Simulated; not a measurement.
**Data sheet: SiO$_{2}$ (DFT)**

SiO2:
```xyz
6
Lattice="2.8363 0.0000 0.0000 0.0000 2.8363 0.0000 0.0000 0.0000 9.6792" Properties=species:S:1:pos:R:3 pbc="T T T"
Si     0.0000     0.0000     0.0000
Si     1.4181     1.4181     4.8396
O      0.0000     1.4181     0.8573
O      0.0000     1.4181     5.6969
O      1.4181     0.0000     3.9823
O      1.4181     0.0000     8.8219
```

Space group P4_2/nmc (No. 137); conventional cell a = b = 2.8363 Å, c = 9.6792 Å, α = β = γ = 90.00°.

Method: DFT-PBE with PAW potentials. The cell and atoms are relaxed at this level. Other levels are named where they apply.

**Cell and energy**

```json
{
  "volume_per_atom": "12.98 Å³",
  "density": "2.56 g/cm³",
  "Formation energy from the elements (no fitted shifts)": "-2.52 eV/atom"
}
```

**Electronic structure**

```json
{
  "band_gap": "5.04 eV (indirect)",
  "valence_band_maximum": "on the M–Γ line, 48 % of the way from M",
  "conduction_band_minimum": "at Γ",
  "smallest_direct_gap_on_the_standard_path": "5.34 eV",
  "electron_effective_mass": "0.43, 0.43, 0.75 mₑ (principal values)"
}
```

A made-up cell: these elements were put on the sites of a structure type; neither database checked (COD, Materials Project) lists it. It is not the phase usual at ambient conditions (space group No. 92, 152, 154). The PBE relaxation kept the symmetry of its start; its stability against distortions is not shown here. The references are the lowest solids computed at this level, not always the standard phases (solids in place of the gases).

Potentials: the later of the program's two PAW sets.
